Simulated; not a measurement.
Relaxed hypothetical HfO2 (CdI2 type):

```
CELL_PARAMETERS angstrom
      6.46638     0.00000     0.00000
     -1.61660     2.80003     0.00000
      0.00000     0.00000     4.82563
ATOMIC_POSITIONS crystal
  Hf 0.00000 0.00000 0.00000
  Hf 0.50000 0.00000 0.00000
  O  0.16667 0.66667 0.19883
  O  0.66667 0.66667 0.19883
  O  0.33333 0.33333 0.80117
  O  0.83333 0.33333 0.80117
```

The atoms are displaced by Q × the pattern below (from a DFPT mode at M = (0.5, 0.0, 0.0), largest move 1; Q in Å), at fixed cell. (q is in reciprocal vectors of the primitive cell; the cell shown is doubled to hold the pattern.)

```csv
atom,x,y,z
Hf1,-0.049,-0.028,-0.009
Hf2,0.049,0.028,0.009
O3,-0.429,-0.247,0.869
O4,0.429,0.247,-0.869
O5,0.429,0.247,-0.869
O6,-0.429,-0.247,0.869
```

Computed with r2SCAN (plane waves to 500 eV, PAW, scalar-relativistic). k mesh 6×12×7 (Γ-centred), Fermi-Dirac smearing 0.05 eV. Energies are smeared free energies. HfO2 is run without spin polarisation. HfO2 was placed on the CdI2 prototype; in this space group it isn't among the measured cells at hand, so it is a hypothetical phase, unless it forms under other conditions; the measured ambient cells at hand have space group No. 14 or 225. HfO2 was relaxed with its symmetry unable to fall. Spin-orbit coupling is left out, though Hf is heavy. The PAW data are the program's earlier set. ΔE is measured from the undisplaced structure.

The scan covers Q from -0.100 to 0.100 Å in 13 points.

Problem. Is this a single well or a double well?

Solution. A single well with its minimum at or next to zero displacement.

Problem. Which space group does the distorted structure have?

Solution. P2_1/m (No. 11), lowered from P-3m1.

Problem. What is the energy change at Q = 0.100 Å?

Solution. 313 meV/cell.

Problem. What harmonic wavenumber does the curvature at Q = 0 give?

Solution. 509 cm⁻¹.

(A displaced cell: forces are minus the slopes of the energy, force constants its curvatures, and phonons follow from these.)
